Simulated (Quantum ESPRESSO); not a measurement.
**Cs(BH)₆ (Fm-3) under strain**

```
CsB6H6
1.0
    0.00000     5.59969     5.59969
    5.59969     0.00000     5.59969
    5.59969     5.59969     0.00000
Cs B H
2 12 12
Cartesian
  2.79984   2.79984   2.79984
  8.39953   8.39953   8.39954
  4.71371   1.43789   5.59969
  6.48567   9.76149   5.59969
  4.71371   9.76149   5.59969
  6.48567   1.43789   5.59969
  5.59969   4.71371   1.43789
  5.59969   6.48567   9.76149
  5.59969   4.71371   9.76149
  5.59969   6.48567   1.43789
  1.43789   5.59969   4.71371
  9.76149   5.59969   6.48567
  9.76149   5.59969   4.71371
  1.43789   5.59969   6.48567
  7.10410   2.46465   5.59969
  4.09528   8.73473   5.59969
  7.10410   8.73473   5.59969
  4.09528   2.46465   5.59969
  5.59969   7.10410   2.46465
  5.59969   4.09528   8.73473
  5.59969   7.10410   8.73473
  5.59969   4.09528   2.46465
  2.46465   5.59969   7.10410
  8.73473   5.59969   4.09528
  8.73473   5.59969   7.10410
  2.46465   5.59969   4.09528
```
Geometry: a computed entry of the Materials Project; it was not checked against measured cells. It is Cs(BH)6 in Fm-3; whether this form has been observed was not checked. Stability against distortions was not tested.

Isotropic strain: all lattice vectors are scaled together, so the volume changes by about three times as much; fractional positions kept.

Method: field gradients by the PAW reconstruction of the field gradient on a scalar-relativistic PBE ground state (a modified build of Quantum ESPRESSO, JTH datasets), 30 Ha, k-mesh 4×4×4 through Γ. Values are those of the named site's first atom. Cores are frozen. Against all-electron runs on small test molecules, this scheme's |Vzz| missed by +19 % on B, −3 to +1 % on H. Cs had no test against all-electron runs. Spin–orbit coupling is left out, a limit on Cs. The structure is static (0 K, no zero-point motion).

```json
[
 {"lattice scale factor": "0.98", "Vzz H (a.u.)": "0.224"},
 {"lattice scale factor": "1", "Vzz H (a.u.)": "0.200"},
 {"lattice scale factor": "1.02", "Vzz H (a.u.)": "0.179"}
]
```
